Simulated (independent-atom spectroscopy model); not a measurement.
# X-ray reflectivity of In / InP

Simulated: specular X-ray reflectivity by Parratt recursion with Névot-Croce roughness and Henke factors; no beam divergence or background; θ is the grazing angle of incidence, not 2θ. Photon energy 8047.8 eV; layers from the top.

| layer | density (g/cm³) | thickness (nm) | roughness of its top (nm) |
| --- | --- | --- | --- |
| In | 7.29 | 1.8 | 0.6 |
| InP | 4.81 | substrate | 0.33 |

| θ (°) | log₁₀ R |
| --- | --- |
| 0.1 | -0.03 |
| 0.15 | -0.05 |
| 0.2 | -0.07 |
| 0.25 | -0.11 |
| 0.3 | -0.35 |
| 0.35 | -0.94 |
| 0.4 | -1.28 |
| 0.45 | -1.53 |
| 0.5 | -1.73 |
| 0.55 | -1.90 |
| 0.6 | -2.05 |
| 0.65 | -2.18 |
| 0.7 | -2.31 |
| 0.75 | -2.43 |
| 0.8 | -2.54 |
| 0.85 | -2.65 |
| 0.9 | -2.75 |
| 0.95 | -2.85 |
| 1 | -2.95 |
| 1.05 | -3.05 |
| 1.1 | -3.15 |
| 1.15 | -3.25 |
| 1.2 | -3.35 |
| 1.25 | -3.45 |
| 1.3 | -3.55 |
| 1.35 | -3.65 |
| 1.4 | -3.76 |
| 1.45 | -3.87 |
| 1.5 | -3.97 |
| 1.55 | -4.09 |
| 1.6 | -4.20 |
| 1.65 | -4.32 |
| 1.7 | -4.44 |
| 1.75 | -4.57 |
| 1.8 | -4.70 |
| 1.85 | -4.84 |
| 1.9 | -4.98 |
| 1.95 | -5.14 |
| 2 | -5.30 |
| 2.05 | -5.47 |
| 2.1 | -5.65 |
| 2.15 | -5.84 |
| 2.2 | -6.05 |
| 2.25 | -6.28 |
| 2.3 | -6.52 |
| 2.35 | -6.75 |
| 2.4 | -6.94 |
| 2.45 | -7.04 |
| 2.5 | -7.02 |
| 2.55 | -6.95 |

The reflectivity stays below one half from 0.3° on. Away from its ends the grid shows 1 minimum deeper than 0.02 in log₁₀ R, and log₁₀ R is -7.0 at 2.55°.
